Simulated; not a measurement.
# HCl: distorted cells

Method: DFT PBE, scalar-relativistic, plane waves, PAW.

Settings: cutoff 420 eV, Γ-centred mesh 8×8×8 on the computed 2-atom cell, Gaussian smearing of 0.02 eV; no spin polarisation.

Reference cell:

```
CELL_PARAMETERS angstrom
-2.12537 2.87418 2.17190
2.12537 -2.87418 2.17190
2.12537 2.87418 -2.17190
ATOMIC_POSITIONS crystal
H 0.68652 0.68652 0.00000
Cl 0.98148 0.98148 0.00000
```

Each variant moves atoms of this cell by the vectors given, if any (Å), and then applies a symmetric strain (tensor components, Cartesian axes). The reference cell isn't relaxed at this level. Energies are per atom at zero smearing, counted from the lowest variant. Pressure is positive in compression.

1. no strain; moves: Cl2 (0.057, -0.103, -0.093)
2. strain (xx yy zz yz xz xy, %) -2.40 0.16 -5.62 -1.59 -0.26 -1.78; moves: H1 (-0.081, -0.022, -0.235); Cl2 (0.081, 0.022, 0.235)
3. strain (xx yy zz yz xz xy, %) 5.80 4.20 4.41 0.00 0.00 0.00; moves: H1 (0.000, 0.000, 0.030); Cl2 (0.000, 0.000, -0.030)
4. strain (xx yy zz yz xz xy, %) -0.95 -2.36 -4.31 -0.37 -0.28 -2.00; moves: H1 (0.093, -0.100, -0.062); Cl2 (-0.093, 0.100, 0.062)
5. strain (xx yy zz yz xz xy, %) 0.17 6.09 6.24 0.00 0.00 0.00; moves: H1 (0.000, 0.000, -0.150); Cl2 (0.000, 0.000, 0.150)
6. strain (xx yy zz yz xz xy, %) -1.71 -5.19 -4.23 0.00 0.00 0.00; moves: H1 (0.000, 0.000, -0.150); Cl2 (0.000, 0.000, 0.150)
7. strain (xx yy zz yz xz xy, %) 2.03 3.72 3.34 0.05 0.00 0.00; moves: H1 (0.000, -0.107, -0.105); Cl2 (0.000, 0.107, 0.105)
8. strain (xx yy zz yz xz xy, %) -0.87 -2.16 -2.58 0.05 0.00 0.00; moves: H1 (0.000, -0.249, 0.019); Cl2 (0.000, 0.249, -0.019)

| variant | ΔE (meV/atom) | P (GPa) | largest force (eV/Å) | gap on mesh (eV) | space group |
| --- | --- | --- | --- | --- | --- |
| 1 | 88.4 | 4.67 | 3.76 | 5.60 | P1 |
| 2 | 539.5 | -7.39 | 3.93 | 2.24 | P1 |
| 3 | 6.4 | 0.51 | 0.47 | 5.28 | Imm2 |
| 4 | 47.1 | -2.54 | 1.89 | 4.51 | P1 |
| 5 | 594.9 | -6.52 | 4.26 | 2.64 | Imm2 |
| 6 | 261.5 | -5.80 | 3.62 | 3.35 | Imm2 |
| 7 | 335.0 | -5.69 | 3.91 | 3.44 | Cm |
| 8 | 0.0 | -0.37 | 0.37 | 5.04 | Cm |

Each cell of HCl holds molecules, and where no dispersion correction was added their binding is poorly described.

Run times: 8 timed runs behind this (PBE single point; inputs of 2 atoms) took 1.8 to 6.5 s of wall time each (median 3.7 s), on one thread (processor not recorded). The program was a development build.
